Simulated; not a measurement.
**Data sheet: FeCo (DFT)**

FeCo:
```
CELL_PARAMETERS angstrom
      2.83856     0.00000     0.00000
      0.00000     2.83856     0.00000
      0.00000     0.00000     2.83856
ATOMIC_POSITIONS crystal
  Fe 0.00000 0.00000 0.00000
  Co 0.50000 0.50000 0.50000
```
The run is spin-polarised; directions of the spins, atom by atom: ↑ ↑.

Space group Pm-3m (No. 221), CsCl type; conventional cell a = 2.839 Å, b = 2.839 Å, c = 2.839 Å, α = 90.00°, β = 90.00°, γ = 90.00°.

Method: the unnamed program at the r²SCAN level (PAW). Geometry: relaxed at this level of theory. Other levels are named where they apply.

Cell and energy:

```yaml
volume_per_atom: 11.44 Å³
density: 8.33 g/cm³
Formation energy from the elements (no fitted shifts): -0.22 eV/atom
```

Electronic structure:

```yaml
electronic_character: metallic (no gap)
Density of states at the Fermi level: 0.31 states/eV per atom (mean over ±0.08 eV)
```

Magnetism:

```yaml
magnetic_order: ferromagnetic
net_moment: 2.41 μB per atom
```

Mechanics:

```yaml
Bulk modulus (Birch–Murnaghan fit): 198 GPa
Pressure derivative B′: 4.3
Elastic constants (relaxed ions, GPa): C11 = 307, C12 = 144, C44 = 149
mechanical_stability: stable (all eigenvalues of C positive)
hill_bulk_and_shear_moduli: 198 and 117 GPa
Young's modulus: 294 GPa
Poisson's ratio: 0.25
debye_temperature_from_the_elastic_constants: 550 K
```

Charges:

```yaml
bader_charges: Fe +0.27, Co -0.27 e
```

Symmetry was held in the r²SCAN relaxation. Spin order of the final state: ferromagnetic, chosen from 5 collinear starts compared on coarse meshes (ties went to the first, and starts can fall back to one state), not a proven ground state. Textbook magnetic order: ferromagnetic. Other orbital occupations within this spin state were not tried. For itinerant 3d metals, meta-GGAs of the SCAN family and hybrids are commonly reported to give too large moments. As this level gives no gap, shear constants depend on the k-mesh and smearing (Fermi–Dirac, 0.1 eV here). The references are the lowest solids computed at this level, not always the standard phases.

Potentials: the earlier of the program's two PAW sets. The files were generated under PBE; for other functionals the program regenerates the frozen cores, and for LDA and PBEsol the local potential too.
